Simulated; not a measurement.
Input file for the program:

Input:
```yaml
crystal:
  lattice:
    - [4.9140000718, 0.0, 0.0]
    - [-2.4570000359, 4.2556488964, 0.0]
    - [0.0, 0.0, 5.406]
  atoms:
    - { symbol: Si, position: [0.4699, 0.0, 0.8333333333] }
    - { symbol: Si, position: [0.0, 0.4699, 0.1666666667] }
    - { symbol: Si, position: [0.5301, 0.5301, 0.5] }
    - { symbol: O, position: [0.413, 0.2668, 0.714003] }
    - { symbol: O, position: [0.7332, 0.1462, 0.0473363333] }
    - { symbol: O, position: [0.8538, 0.587, 0.3806696667] }
    - { symbol: O, position: [0.1462, 0.7332, 0.9526636667] }
    - { symbol: O, position: [0.2668, 0.413, 0.285997] }
    - { symbol: O, position: [0.587, 0.8538, 0.6193303333] }
kpoints:
  mp_grid: { grid: [6, 6, 5] }
hamiltonian:
  xc: r2scan
  pseudopotentials: { kind: paw }
scf:
  occupations: { method: gaussian, width: 0.05 }
relax:
  f_tol: 0.02
  max_steps: 150
  cell: {}
output: { eigenvalues: true }
```

Output (shortened):

```
Pseudopotential: Si, paw, valence charge 4
Pseudopotential: O, paw, valence charge 6
Functional definition: r2SCAN
Crystal: 9 atoms, lattice volume = 113.052 Å³
Basis set: ecut = 500 eV, 2869 PW (Γ), exchange–correlation on 144×144×160 points (64 copies of the dense FFT grid, shifted against one another)
Bands: 33, of which v1, the nominal top of the filled ones, is band 24 counted from 1 (23 counted from 0)
Symmetry: 6 space group operations
Space group: P3121 (ITA 152), of the structure as read, at distance tolerance 4.8e-5 Å
k-points: 27 of 180 (time reversal used)
SCF iter   1: F=—  HF=-5340.030081 eV  |F-HF|=—  |Δ(HF+E_count)|=         —  Δρ=6.92e-3  dr2=5.43e-2  dr2_τ=8.04e-1  ethr=1.77e-3  ⟨swp⟩=7.0  Hψ=4922  notcnv=0  defer=25
preconditioner: auto → Resta (q_TF=auto, 2.365 Å⁻¹)
SCF iter   2: F=—  HF=-5340.286829 eV  |F-HF|=—  |Δ(HF+E_count)|=   2.57e-1  Δρ=4.69e-3  dr2=1.77e-2  dr2_τ=1.18e-3  ethr=1.13e-4  ⟨swp⟩=3.0  Hψ=2092  notcnv=0  defer=67
SCF iter   3: F=—  HF=-5340.283953 eV  |F-HF|=—  |Δ(HF+E_count)|=   2.88e-3  Δρ=5.43e-4  dr2=1.66e-4  dr2_τ=1.47e-4  ethr=3.68e-5  ⟨swp⟩=2.0  Hψ=1486  notcnv=0  defer=67
SCF iter   4: F=—  HF=-5340.284044 eV  |F-HF|=—  |Δ(HF+E_count)|=   9.12e-5  Δρ=2.13e-4  dr2=2.52e-5  dr2_τ=2.21e-6  ethr=3.45e-7  ⟨swp⟩=2.0  Hψ=1472  notcnv=0  defer=67
SCF iter   5: F=—  HF=-5340.284049 eV  |F-HF|=—  |Δ(HF+E_count)|=   4.81e-6  Δρ=8.14e-5  dr2=7.11e-6  dr2_τ=3.93e-7  ethr=5.24e-8  ⟨swp⟩=2.0  Hψ=1451  notcnv=0  defer=67
SCF iter   6: F=—  HF=-5340.284049 eV  |F-HF|=—  |Δ(HF+E_count)|=   6.18e-7  Δρ=4.30e-5  dr2=2.06e-6  dr2_τ=3.33e-8  ethr=1.48e-8  ⟨swp⟩=2.0  Hψ=1350  notcnv=0  defer=67
SCF iter   7: F=-5340.284050 eV  HF=-5340.284050 eV  |F-HF|=9.39e-9  |Δ(HF+E_count)|=   9.09e-8  Δρ=7.30e-6  dr2=5.67e-8  dr2_τ=1.63e-9  ethr=2.08e-10  ⟨swp⟩=11.0  Hψ=4901  notcnv=0
SCF 1 converged in 7 iterations: F = -5340.284050 eV  dr2 = 5.67e-8
relax step   1: F+E_penalty+E_count = -5340.28404950 eV  Δ(F+E_penalty+E_count) = +0.000e0 eV  max|allowed force component| = 1.162e-1 eV/Å  Δτ_max = 0.0000 Å  P = +1.782 GPa  Ω = 113.052 Å³  (7 SCF iters, dr2 threshold 1.00e-7 eV, accepted)
Crystal: 9 atoms, lattice volume = 113.538 Å³
iter 1 solved again at ethr=2.06e-6 eV; its pass at ethr=3.10e-3 eV (dr2=9.88e-4 eV) is discarded
SCF iter   1: F=—  HF=-5340.287774 eV  |F-HF|=—  |Δ(HF+E_count)|=         —  Δρ=9.17e-4  dr2=8.72e-4  dr2_τ=1.03e-3  ethr=2.06e-6  ⟨swp⟩=2.4  Hψ=3746  notcnv=0
preconditioner: auto → Resta (q_TF=auto, 2.364 Å⁻¹)
SCF iter   2: F=—  HF=-5340.288025 eV  |F-HF|=—  |Δ(HF+E_count)|=   2.51e-4  Δρ=3.12e-4  dr2=1.05e-4  dr2_τ=1.49e-5  ethr=1.82e-6  ⟨swp⟩=2.0  Hψ=1462  notcnv=0
SCF iter   3: F=—  HF=-5340.288009 eV  |F-HF|=—  |Δ(HF+E_count)|=   1.56e-5  Δρ=1.20e-4  dr2=1.92e-5  dr2_τ=8.19e-7  ethr=2.19e-7  ⟨swp⟩=2.0  Hψ=1504  notcnv=0
SCF iter   4: F=-5340.288007 eV  HF=-5340.288006 eV  |F-HF|=2.52e-7  |Δ(HF+E_count)|=   2.72e-6  Δρ=2.06e-5  dr2=4.22e-7  dr2_τ=2.84e-8  ethr=1.87e-9  ⟨swp⟩=6.4  Hψ=5030  notcnv=0
SCF 2 converged in 4 iterations: F = -5340.288007 eV  dr2 = 4.22e-7
relax step   2: F+E_penalty+E_count = -5340.28800665 eV  Δ(F+E_penalty+E_count) = -3.957e-3 eV  max|allowed force component| = 6.401e-2 eV/Å  Δτ_max = 0.0008 Å  P = +0.924 GPa  Ω = 113.538 Å³  energy of the carried Pulay correction = -1.934e-4 eV  (4 SCF …
Crystal: 9 atoms, lattice volume = 114.052 Å³
iter 1 solved again at ethr=2.38e-6 eV; its pass at ethr=3.10e-3 eV (dr2=1.14e-3 eV) is discarded
SCF iter   1: F=—  HF=-5340.289148 eV  |F-HF|=—  |Δ(HF+E_count)|=         —  Δρ=9.80e-4  dr2=1.02e-3  dr2_τ=1.25e-3  ethr=2.38e-6  ⟨swp⟩=2.4  Hψ=3723  notcnv=0
preconditioner: auto → Resta (q_TF=auto, 2.362 Å⁻¹)
SCF iter   2: F=—  HF=-5340.289421 eV  |F-HF|=—  |Δ(HF+E_count)|=   2.73e-4  Δρ=3.37e-4  dr2=1.28e-4  dr2_τ=1.70e-5  ethr=2.12e-6  ⟨swp⟩=2.1  Hψ=1464  notcnv=0
SCF iter   3: F=—  HF=-5340.289402 eV  |F-HF|=—  |Δ(HF+E_count)|=   1.93e-5  Δρ=1.29e-4  dr2=2.33e-5  dr2_τ=1.02e-6  ethr=2.67e-7  ⟨swp⟩=2.0  Hψ=1481  notcnv=0
SCF iter   4: F=-5340.289399 eV  HF=-5340.289399 eV  |F-HF|=3.34e-7  |Δ(HF+E_count)|=   2.90e-6  Δρ=2.31e-5  dr2=5.43e-7  dr2_τ=3.53e-8  ethr=1.87e-9  ⟨swp⟩=6.5  Hψ=5093  notcnv=0
SCF 3 converged in 4 iterations: F = -5340.289399 eV  dr2 = 5.43e-7
relax step   3: F+E_penalty+E_count = -5340.28939916 eV  Δ(F+E_penalty+E_count) = -1.393e-3 eV  max|allowed force component| = 1.663e-2 eV/Å  Δτ_max = 0.0010 Å  P = +0.012 GPa  Ω = 114.052 Å³  energy of the carried Pulay correction = -3.973e-4 eV  (4 SCF …
Crystal: 9 atoms, lattice volume = 114.052 Å³
iter 1 solved again at ethr=1.01e-7 eV; its pass at ethr=3.10e-3 eV (dr2=4.85e-5 eV) is discarded
SCF iter   1: F=—  HF=-5340.289675 eV  |F-HF|=—  |Δ(HF+E_count)|=         —  Δρ=9.10e-5  dr2=7.41e-7  dr2_τ=2.85e-7  ethr=1.01e-7  ⟨swp⟩=3.4  Hψ=7522  notcnv=0
preconditioner: auto → Resta (q_TF=auto, 2.362 Å⁻¹)
SCF iter   2: F=—  HF=-5340.289774 eV  |F-HF|=—  |Δ(HF+E_count)|=   9.98e-5  Δρ=4.64e-5  dr2=2.74e-7  dr2_τ=1.26e-6  ethr=1.54e-9  ⟨swp⟩=2.0  Hψ=1337  notcnv=0
SCF iter   3: F=—  HF=-5340.289780 eV  |F-HF|=—  |Δ(HF+E_count)|=   5.37e-6  Δρ=4.28e-6  dr2=5.53e-9  dr2_τ=9.68e-9  ethr=5.70e-10  ⟨swp⟩=2.2  Hψ=1403  notcnv=0
SCF iter   4: F=—  HF=-5340.289780 eV  |F-HF|=—  |Δ(HF+E_count)|=   4.02e-8  Δρ=1.31e-6  dr2=9.04e-10  dr2_τ=6.33e-10  ethr=1.15e-11  ⟨swp⟩=2.0  Hψ=1499  notcnv=0
SCF iter   5: F=-5340.289780 eV  HF=-5340.289780 eV  |F-HF|=4.46e-11  |Δ(HF+E_count)|=   2.03e-9  Δρ=2.47e-7  dr2=4.34e-11  dr2_τ=1.14e-11  ethr=1.00e-12  ⟨swp⟩=4.6  Hψ=4119  notcnv=0
SCF 4 converged in 5 iterations: F = -5340.289780 eV  dr2 = 4.34e-11
relax step   4: F+E_penalty+E_count = -5340.28977978 eV  Δ(F+E_penalty+E_count) = -3.806e-4 eV  max|allowed force component| = 1.664e-2 eV/Å  Δτ_max = 0.0000 Å  P = +0.008 GPa  Ω = 114.052 Å³  stress off target by 2.36e-2 GPa  SCF on the basis re-selected at …
basis re-selected at this cell: Δ(F+E_penalty+E_count) = -3.806e-4 eV, ΔP = -0.004 GPa vs the last step
the relaxation is at rest under the 6 symmetry operations that the run kept from its start: a minimum is not shown …
SCF converged after 5 iterations
Stability not checked: this state was not tested for a lower state beside it, because too few of the mixer's solves of this state at the end of the SCF gave a …
Free energy (F): -5340.289780 eV
Harris-Foulkes:  -5340.289780 eV  (|F-HF|=4.46e-11)
Internal energy: -5340.289780 eV  (E = F + TS)
E sigma→0 (E₀):  -5340.289780 eV
Fermi energy:    5.295938 eV
--- Per-component energies (eV) ---
  E_band       = -243.968187
  E_kinetic    = 1215.447047
  E_local      = -2965.782432  (includes V_loc(G=0)·N_el)
  E_nonlocal   = 353.937257
  E_hartree    = 1067.873487
  E_xc         = -600.410690
  E_vxc        = -794.663000  (∫ρ·V_xc dr)
  E_paw        = -2525.617960  (= ΣΔE_a)
  E_vpaw       = -238.568169  (= ΣTr[D̂ρ^β])
  E_aug_tail   = 0.006454  (compensation charges beyond the density's cutoff)
  E_vtau       = 49.907923  (kinetic-family band-sum trace: ∫τ·v_τ [+ j·A + Jᵃ·Aᵃ] dr)
  E_ewald      = -1885.321998
  E_core_change = -0.420944  (= ΣΔE_core)
  E_smearing   =  0.000000  (= −TS)
  E_closure    = 0.000000  (closes the sum)
  Σ components = -5340.289780   (vs F -5340.289780, Δ=0.00e0)
  [band-id]    e_kinetic+e_local+e_nonlocal+2·e_hartree+e_vxc+e_vpaw+e_augmentation_tail+e_vtau = -243.967945   (vs E_band -243.968187, Δ=2.42e-4)
--- Forces (eV/Å), atoms counted from 1 ---
  atom   1  Si     0.01663801     0.00000000     0.00000000
  atom   2  Si    -0.00831901     0.01440894     0.00000000
  atom   3  Si    -0.00831901    -0.01440894     0.00000000
  atom   4  O     -0.00222133     0.01014165     0.00878917
  atom   5  O     -0.00767226    -0.00699456     0.00878917
  atom   6  O      0.00989359    -0.00314710     0.00878917
  atom   7  O     -0.00222133    -0.01014165    -0.00878917
  atom   8  O      0.00989359     0.00314710    -0.00878917
  atom   9  O     -0.00767226     0.00699456    -0.00878917
  max |Σ_I F_I| component: 3.21e-17 eV/Å
--- Stress (GPa, compression-positive) ---
       -0.000142       0.000000       0.000000
        0.000000      -0.000142       0.000000
        0.000000       0.000000       0.023596
  P = ⅓ Tr σ = 0.0078 GPa (0.078 kbar)
--- Band table (eV; the first three rows and the last of 27) ---
  k-point 0: bands = ["-18.3624", "-16.8623", "-16.8623", "-16.2412", "-16.2159", "-16.2159", "-6.2968", "-6.2968", "-3.4612", "-3.4469", "-3.2623", "-3.2623", "-0.9576", "-0.9576", "-0.7435", "-0.4693", "0.5058", "0.5058", "0.5301", "0.9843", "0.9843", …
  k-point 1: bands = ["-18.2848", "-17.2955", "-16.4965", "-16.2406", "-16.2272", "-16.2037", "-6.9608", "-5.4727", "-3.6217", "-3.5116", "-3.4822", "-2.9497", "-1.0408", "-0.7692", "-0.6857", "-0.3408", "0.3211", "0.4257", "0.5046", "0.6016", "0.9702", …
  k-point 2: bands = ["-18.0606", "-17.7160", "-16.2834", "-16.2387", "-16.2347", "-16.1955", "-7.3323", "-4.6530", "-4.0040", "-3.6348", "-3.6089", "-2.7041", "-0.8860", "-0.6672", "-0.6277", "-0.1321", "0.0754", "0.1401", "0.2742", "0.4773", "0.8102", …
  k-point 26: bands = ["-17.7814", "-17.2691", "-17.0587", "-16.3198", "-16.2805", "-16.2542", "-5.9921", "-5.5001", "-4.6128", "-3.2831", "-3.0327", "-3.0115", "-1.2830", "-0.8510", "-0.8201", "0.0016", "0.0337", "0.0474", "0.9213", "0.9231", "1.0937", …
--- Relaxed structure (3 steps of the walk, 3 accepted, 1 SCFs on fresh bases) ---
  F+E_penalty+E_count = -5340.28977978 eV   max|allowed force component| = 1.664e-2 eV/Å   (the final SCF, on the basis selected at the relaxed cell)
  cell:  # Å, volume = 114.0523 Å³
    - [4.928445924484135, -5.346039415251678e-19, 3.2110563631442516e-18]
    - [-2.4642229622420677, 4.2681593717811435, -1.6055281815721256e-18]
    - [3.532554018208029e-18, 0.0, 5.421926216373841]
  atoms:
    - { symbol: Si, position: [0.4697279105603408, 0.0, 0.8333333333333334] }
    - { symbol: Si, position: [2.763611422515088e-17, 0.46972791056034086, 0.16666666666666666] }
    - { symbol: Si, position: [0.5302720894396592, 0.5302720894396592, 0.5] }
    - { symbol: O, position: [0.41325618288042676, 0.2672100364177091, 0.7139424462558699] }
    - { symbol: O, position: [0.7327899635822908, 0.1460461464627177, 0.04727577958920332] }
    - { symbol: O, position: [0.8539538535372823, 0.5867438171195731, 0.3806091129225366] }
    - { symbol: O, position: [0.14604614646271769, 0.7327899635822909, 0.9527242204107967] }
    - { symbol: O, position: [0.2672100364177091, 0.4132561828804268, 0.28605755374413006] }
    - { symbol: O, position: [0.5867438171195731, 0.8539538535372823, 0.6193908870774634] }
```

Cost: about 90 core-seconds (a rough figure) on shared cores.

Space group P3_121. The cell was relaxed with r²SCAN under the symmetry of its start.

Potentials: the later of the program's two PAW sets.

The program is a plane-wave DFT code.
